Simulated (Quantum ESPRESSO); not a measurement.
## Electric field gradients in Ca(BH$_{4}$)$_{2}$ (changed cell)

```
CaB2H8
1.0
    7.04866     0.00000     0.00000
    0.00000     7.04866     0.00000
    0.00000     0.00000     4.27472
Ca B H
2 4 16
Direct
  0.00000   0.50000   0.50000
  0.50000   0.00000   0.00000
  0.80115   0.68611   0.00000
  0.19885   0.31389   0.00000
  0.31389   0.80115   0.50000
  0.68611   0.19885   0.50000
  0.62843   0.70013   0.00000
  0.37157   0.29987   0.00000
  0.29987   0.62843   0.50000
  0.70013   0.37157   0.50000
  0.87039   0.76169   0.76892
  0.12961   0.23831   0.23108
  0.23831   0.87039   0.26892
  0.76169   0.12961   0.73108
  0.12961   0.23831   0.76892
  0.87039   0.76169   0.23108
  0.76169   0.12961   0.26892
  0.23831   0.87039   0.73108
  0.82754   0.51355   0.00000
  0.17246   0.48645   0.00000
  0.48645   0.82754   0.50000
  0.51355   0.17246   0.50000
```
The cell was made here from a computed Materials Project entry: strained by -2 % along the unique axis and by +1 % across it, atoms relaxed (PBE without dispersion, pw.x of a modified build of Quantum ESPRESSO, symmetry kept). The parent is Ca(BH4)2 in P4₂/m; whether this form has been observed was not checked. Stability against distortions was not tested.

Computed: field gradients by the PAW reconstruction of the field gradient on a scalar-relativistic PBE ground state (Quantum ESPRESSO, JTH datasets), 30 Ha, k-mesh 4×4×5 through Γ.

| site | site symmetry | Vzz (a.u.) | η_Q | ∣C_Q∣ (MHz) |
|---|---|---|---|---|
| Ca (atoms 1, 2) | 2/m | 0.163 | 0.09 | 1.56 (⁴³Ca) |
| B (atoms 3, 4, 5, 6) | m | 0.029 | 0.21 | 0.27 (¹¹B) |
| H1 (atoms 7, 8, 9, 10) | m | 0.191 | 0.11 | 0.13 (²H) |
| H2 (atoms 11, 12, 13, 14, 15, 16, …) | 1 | 0.178 | 0.15 | 0.12 (²H) |
| H3 (atoms 19, 20, 21, 22) | m | 0.170 | 0.15 | 0.11 (²H) |

Quadrupole moments taken as inputs (sizes, barn, from the tables of PySCF and pymatgen): ⁴³Ca 0.0408, ¹¹B 0.0406, ²H 0.00286.

Principal values are ordered |Vxx| ≤ |Vyy| ≤ |Vzz|, η = (Vxx − Vyy)/Vzz, and C_Q = eQVzz/h is given by its size. Cores are frozen. Against all-electron runs on small test molecules, this scheme's |Vzz| missed by +19 % on B, −3 to +1 % on H. Ca had no test against all-electron runs. The structure is static (0 K, no zero-point motion).
